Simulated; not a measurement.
Input:

Input:
```yaml
crystal:
  lattice:
    - [-2.6693845849, 2.6693845849, 5.7871581506]
    - [2.6693845849, -2.6693845849, 5.7871581506]
    - [2.6693845849, 2.6693845849, -5.7871581506]
  atoms:
    - { symbol: Sr, position: [0.75, 0.25, 0.5] }
    - { symbol: Sr, position: [0.0, 0.0, 0.0] }
    - { symbol: W, position: [0.25, 0.75, 0.5] }
    - { symbol: W, position: [0.5, 0.5, 0.0] }
    - { symbol: O, position: [0.4352650495, 0.8193091257, 0.0842765198] }
    - { symbol: O, position: [0.5693091257, 0.9850326059, 0.8840440762] }
    - { symbol: O, position: [0.7350326059, 0.3509885297, 0.9157234802] }
    - { symbol: O, position: [0.1009885297, 0.6852650495, 0.1159559238] }
    - { symbol: O, position: [0.3147349505, 0.4306908743, 0.4157234802] }
    - { symbol: O, position: [0.1806908743, 0.2649673941, 0.6159559238] }
    - { symbol: O, position: [0.0149673941, 0.8990114703, 0.5842765198] }
    - { symbol: O, position: [0.6490114703, 0.5647349505, 0.3840440762] }
kpoints:
  mp_grid: { grid: [7, 7, 7] }
  band_path:
    path:
      - [[0.0, 0.0, 0.0], [0.0, 0.0, 0.5], [0.25, 0.25, 0.25], [0.0, 0.5, 0.0], [0.0, 0.0, 0.0], [0.5, 0.5, -0.5], [0.3031901976, 0.6968098024, -0.3031901976]]  # Γ-X-P-N-Γ-M-S
      - [[-0.3031901976, 0.3031901976, 0.3031901976], [0.0, 0.0, 0.0]]  # S_0-Γ
      - [[0.0, 0.0, 0.5], [-0.1063803951, 0.1063803951, 0.5]]  # X-R
      - [[0.5, 0.5, -0.1063803951], [0.5, 0.5, -0.5]]  # G-M
      - [VBM, CBM]
    npoints: 12
basis: { xc_grid: 2 }
hamiltonian:
  xc: lda
  pseudopotentials: { kind: paw }
scf:
  n_extra_bands: 24
  convergence: { dr2_threshold: 0.0000000001 }
  occupations: { method: fixed }
checkpoint: { write: static.run }
output:
  forces: true
  stress: true
  eigenvalues: true
  cutoff_correction: 700 eV
  dos:
    e_range: [-15.0, 12.0]
    de: 0.05
    nscf_kmesh: { grid: [11, 11, 11] }
    projected: { site_lists: { cell: [O, Sr, W] } }
```

Output (shortened):

```
Pseudopotential: Sr, paw, valence charge 10
Pseudopotential: W, paw, valence charge 14
Pseudopotential: O, paw, valence charge 6
Functional definition: SPW92
Crystal: 12 atoms, lattice volume = 164.948 Å³
Basis set: ecut = 420 eV, 3219 PW (Γ), exchange–correlation on 96×96×96 points (8 copies of the dense FFT grid, shifted against one another)
Bands: 72, of which v1, the nominal top of the filled ones, is band 48 counted from 1 (47 counted from 0)
Symmetry: 8 space group operations
Space group: I41/a (ITA 88), of the structure as read, at distance tolerance 5.5e-5 Å
k-points: 52 of 343
SCF iter   1: F=—  HF=-31602.807709 eV  |F-HF|=—  |Δ(HF+E_count)|=         —  Δρ=1.79e-2  dr2=5.02e-1  ethr=1.77e-3  ⟨swp⟩=5.0  Hψ=14060  notcnv=0  defer=1106
preconditioner: auto → Resta (q_TF=auto, 2.493 Å⁻¹)
SCF iter   2: F=—  HF=-31602.716303 eV  |F-HF|=—  |Δ(HF+E_count)|=   9.14e-2  Δρ=7.75e-3  dr2=9.36e-2  ethr=5.23e-4  ⟨swp⟩=2.0  Hψ=5393  notcnv=0  defer=1096
SCF iter   3: F=—  HF=-31602.697651 eV  |F-HF|=—  |Δ(HF+E_count)|=   1.87e-2  Δρ=2.46e-3  dr2=8.18e-3  ethr=9.75e-5  ⟨swp⟩=2.0  Hψ=4060  notcnv=0  defer=1141
SCF iter   4: F=—  HF=-31602.695428 eV  |F-HF|=—  |Δ(HF+E_count)|=   2.22e-3  Δρ=4.23e-4  dr2=2.48e-4  ethr=8.52e-6  ⟨swp⟩=2.2  Hψ=4070  notcnv=0  defer=1144
SCF iter   5: F=—  HF=-31602.695421 eV  |F-HF|=—  |Δ(HF+E_count)|=   7.27e-6  Δρ=6.20e-5  dr2=7.70e-6  ethr=2.58e-7  ⟨swp⟩=2.9  Hψ=4912  notcnv=0  defer=1075
SCF iter   6: F=—  HF=-31602.695207 eV  |F-HF|=—  |Δ(HF+E_count)|=   2.14e-4  Δρ=2.03e-5  dr2=6.46e-7  ethr=8.02e-9  ⟨swp⟩=2.2  Hψ=4335  notcnv=0  defer=1039
SCF iter   7: F=—  HF=-31602.695207 eV  |F-HF|=—  |Δ(HF+E_count)|=   1.75e-7  Δρ=3.72e-6  dr2=2.33e-8  ethr=6.73e-10  ⟨swp⟩=2.0  Hψ=3916  notcnv=0  defer=1039
SCF iter   8: F=—  HF=-31602.695207 eV  |F-HF|=—  |Δ(HF+E_count)|=   7.50e-9  Δρ=6.34e-7  dr2=1.23e-9  ethr=2.43e-11  ⟨swp⟩=2.3  Hψ=4553  notcnv=0  defer=1039
SCF iter   9: F=-31602.695207 eV  HF=-31602.695207 eV  |F-HF|=3.64e-12  |Δ(HF+E_count)|=  1.46e-11  Δρ=1.25e-7  dr2=2.29e-11  ethr=1.00e-12  ⟨swp⟩=14.4  Hψ=25757  notcnv=0
SCF 1 converged in 9 iterations: F = -31602.695207 eV  dr2 = 2.29e-11
NSCF: frozen V_eff on 36 k-points
NSCF: frozen V_eff on 36 k-points
NSCF: frozen V_eff on 36 k-points
NSCF: frozen V_eff on 36 k-points
NSCF: frozen V_eff on 22 k-points
NSCF: frozen V_eff on 15 k-points
NSCF: frozen V_eff on 7 k-points
NSCF: frozen V_eff on 3 k-points
NSCF: frozen V_eff on 125 k-points
NSCF: frozen V_eff on 186 k-points
SCF converged after 9 iterations
Free energy (F): -31602.695207 eV
Harris-Foulkes:  -31602.695207 eV  (|F-HF|=3.64e-12)
Internal energy: -31602.695207 eV  (E = F + TS)
E sigma→0 (E₀):  -31602.695207 eV
Estimated correction to a cutoff of 700 eV: -0.072589 eV
Fermi energy:    7.056909 eV
--- Per-component energies (eV) ---
  E_band       = -714.328032
  E_kinetic    = 2783.413476
  E_local      = -6492.132293  (includes V_loc(G=0)·N_el)
  E_nonlocal   = 823.779251
  E_hartree    = 2177.229114
  E_xc         = -1450.767339
  E_vxc        = -1543.851545  (∫ρ·V_xc dr)
  E_paw        = -22989.740236  (= ΣΔE_a)
  E_vpaw       = -640.015277  (= ΣTr[D̂ρ^β])
  E_aug_tail   = 0.020051  (compensation charges beyond the density's cutoff)
  E_ewald      = -6456.427179
  E_core_change = 1.929949  (= ΣΔE_core)
  E_smearing   =  0.000000  (= −TS)
  E_closure    = 0.000000  (closes the sum)
  Σ components = -31602.695207   (vs F -31602.695207, Δ=0.00e0)
  [band-id]    e_kinetic+e_local+e_nonlocal+2·e_hartree+e_vxc+e_vpaw+e_augmentation_tail = -714.328109   (vs E_band -714.328032, Δ=-7.69e-5)
--- Forces (eV/Å), atoms counted from 1 ---
  atom   1  Sr     0.00000000     0.00000000     0.00000000
  atom   2  Sr     0.00000000     0.00000000     0.00000000
  atom   3  W      0.00000000     0.00000000     0.00000000
  atom   4  W      0.00000000     0.00000000     0.00000000
  atom   5  O      0.00005623     0.00025016    -0.00005899
  atom   6  O     -0.00025016     0.00005623    -0.00005899
  atom   7  O     -0.00005623    -0.00025016    -0.00005899
  atom   8  O      0.00025016    -0.00005623    -0.00005899
  atom   9  O     -0.00005623    -0.00025016     0.00005899
  atom  10  O      0.00025016    -0.00005623     0.00005899
  atom  11  O      0.00005623     0.00025016     0.00005899
  atom  12  O     -0.00025016     0.00005623     0.00005899
  max |Σ_I F_I| component: 3.36e-18 eV/Å
--- Stress (GPa, compression-positive) ---
       -0.008867       0.000000       0.000000
        0.000000      -0.008867       0.000000
        0.000000       0.000000       0.000558
  P = ⅓ Tr σ = -0.0057 GPa (-0.057 kbar)
--- Band table (eV; the first three rows and the last of 52) ---
  k-point 0: bands = ["-66.2469", "-66.2463", "-30.7231", "-30.7231", "-30.7172", "-30.7172", "-30.7117", "-30.6883", "-24.0666", "-24.0189", "-9.7783", "-9.2956", "-8.9654", "-8.9654", "-8.8447", "-8.7850", "-8.7850", "-8.7689", "-6.0561", "-6.0561", …
  k-point 1: bands = ["-66.2468", "-66.2463", "-30.7233", "-30.7229", "-30.7191", "-30.7176", "-30.7090", "-30.6890", "-24.0638", "-24.0211", "-9.8042", "-9.2759", "-9.0098", "-8.9523", "-8.8738", "-8.8601", "-8.7858", "-8.6195", "-6.1067", "-6.0446", …
  k-point 2: bands = ["-66.2468", "-66.2464", "-30.7236", "-30.7221", "-30.7215", "-30.7185", "-30.7042", "-30.6913", "-24.0566", "-24.0275", "-9.7666", "-9.2141", "-9.1247", "-8.9612", "-8.9127", "-8.8683", "-8.7598", "-8.5938", "-6.1269", "-6.0172", …
  k-point 51: bands = ["-66.2466", "-66.2466", "-30.7266", "-30.7265", "-30.7145", "-30.7137", "-30.7004", "-30.6990", "-24.0436", "-24.0413", "-9.6899", "-9.6247", "-9.0896", "-9.0629", "-8.7021", "-8.6574", "-8.6151", "-8.6091", "-6.2245", "-6.2066", …
```

Cost: around 4 core-minutes (rough) on shared cores.

Space group I4_1/a. The first step of the workflow began from a Materials Project structure, measured or hypothetical; the Crystallography Open Database copy checked does not list it. Its standing as an ambient phase is unchecked. The LDA relaxation kept the symmetry of its start; of distortions, only those at the zone centre were tested. The run is not spin-polarised. No Hubbard U is applied. Scalar-relativistic: spin–orbit coupling is off unless named, which matters more the heavier the elements.

Potentials: the later of the program's two PAW sets.

The program is a plane-wave DFT code.
